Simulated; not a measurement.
LiF (rock salt, Fm-3m) at seven volumes, HSE06 in a plane-wave PAW code, scaled uniformly. One row is withheld.

```json
[
 {"V (Å³/atom)": "7.336", "P (GPa)": "8.47", "gap on the k-mesh (eV)": "12.50"},
 {"V (Å³/atom)": "7.578", "P (GPa)": "?", "gap on the k-mesh (eV)": "?"},
 {"V (Å³/atom)": "7.820", "P (GPa)": "2.40", "gap on the k-mesh (eV)": "11.83"},
 {"V (Å³/atom)": "8.062", "P (GPa)": "0.02", "gap on the k-mesh (eV)": "11.53"},
 {"V (Å³/atom)": "8.304", "P (GPa)": "-2.03", "gap on the k-mesh (eV)": "11.25"},
 {"V (Å³/atom)": "8.546", "P (GPa)": "-3.78", "gap on the k-mesh (eV)": "10.98"},
 {"V (Å³/atom)": "8.788", "P (GPa)": "-5.28", "gap on the k-mesh (eV)": "10.73"}
]
```

Q: Fit the shown pressures and predict the withheld one.

A: P = (3/2)B₀(x^(7/2) − x^(5/2))[1 + (3/4)(B′ − 4)(x − 1)] with x = (V₀/V)^(2/3). Least squares on the six rows gives V₀ = 8.064 Å³/atom, B₀ = 73.5 GPa, B′ = 4.18. At V = 7.578, x = 1.0423 and P = 5.20 GPa. The run itself gave 5.19 GPa.

Q: Do the same for the gap.

A: A parabola in y = ln(V/V₀) gives E_g = 11.53 + (-9.7)y + (6)y² eV; at y = -0.0622 that is 12.15 eV. The run gave 12.15 eV.

The cell was relaxed with HSE06 under the symmetry of its start.

Potentials: the earlier of the program's two PAW sets. The files were generated under PBE; for other functionals the program regenerates the frozen cores, and for LDA and PBEsol the local potential too.
